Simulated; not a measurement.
# Li$_{3}$Ca: what symmetry allows forces and stress to be

```xyz
4
Lattice="-2.3324 2.3324 4.8905 2.3324 -2.3324 4.8905 2.3324 2.3324 -4.8905" Properties=species:S:1:pos:R:3 pbc="T T T"
Li    0.0000    2.3324    2.4452
Li    2.3324    0.0000    2.4452
Li    0.0000    0.2250    4.8905
Ca    0.0000    0.0000    0.0000
```

These are results of DFT PBE, scalar-relativistic, plane waves, PAW, not measurements.

Cutoff 420 eV; k points 12×12×12 on the computed 4-atom cell (Γ-centred); Gaussian smearing, width 0.10 eV; no spin polarisation.

This distorted cell has space group Imm2, with 4 operations.

Question: Without a calculation: in which directions can each atom feel a force?

Answer: A force must be left unchanged by every operation that keeps its atom in place, so it lies in the space that those operations leave fixed. Atoms that the group maps onto each other feel forces of one size.
```csv
atom,site symmetry,operations at the site,equivalent to atom,allowed force (Cartesian)
Li1,m..,2,1,"in the plane normal to (1.00, 0.00, 0.00)"
Li2,m..,2,1,"in the plane normal to (1.00, 0.00, 0.00)"
Li3,mm2,4,3,"along (0.00, 1.00, 0.00)"
Ca4,mm2,4,4,"along (0.00, 1.00, 0.00)"
```

That leaves 4 independent force components of 12, tied by 1 condition that the forces sum to zero, so 3 remain. A relaxation in this cell that keeps the symmetry moves the atoms in these directions alone.

Question: And the stress tensor?

Answer: It must be invariant under the point group, which leaves 3 independent components: yz, xz, xy vanish.

Question: Do the computed values obey this?

Answer: Yes. Forces (eV/Å):
```
Li1  0.000  0.048 -0.008
Li2  0.000  0.048  0.008
Li3  0.000 -0.418  0.000
Ca4  0.000  0.322  0.000
```

Stress (GPa, compression positive, xx yy zz yz xz xy): -0.01 -0.14 -0.10 0.00 0.00 0.00. The program imposes the same operations on density, forces and stress, so this confirms the analysis and is no independent test of the calculation.

Time and hardware: the PBE single point behind this (4 atoms in its input) needed 19 s (wall time) on one thread (processor not recorded). Launch command: `dft run input.yaml --threads 1 --pin off --max-ram 1331MiB --backend cpu --events-out ev --progress --plain --runs-dir out`. The program was a development build.
